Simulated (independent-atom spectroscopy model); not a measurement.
# Sr₂YbRuO₆: electron backscattering and penetration

Material: Sr₂YbRuO₆, density 6.52 g/cm³ (from a DFT-relaxed cell). Monte Carlo simulation with 6000 electron tracks, free-atom Dirac elastic cross sections and the Joy-Luo stopping power; no straggling, secondaries or channelling.

Input settings:

```yaml
task: "sem"
elements: ["Sr", "Yb", "Ru", "O"]
counts: [2, 1, 1, 6]
density: 6.52   # g/cm^3
beam_energy: [10, 15, 25]   # keV
tilt: 0   # deg
```

Beam tilt 0° from the normal.

```tsv
beam (keV)	backscatter coefficient	mean exit energy / beam energy	depth holding 99 % of tracks (nm)	median deposition depth (nm)	radius holding 90 % of exits (nm)
10	0.34	0.72	460	140	240
15	0.34	0.71	890	270	480
25	0.35	0.72	2100	620	1100
```

Run: 1.4 s of CPU time on 1 thread of Intel(R) Xeon(R) Processor @ 2.60GHz (shared host), peak memory 0.87 GiB.
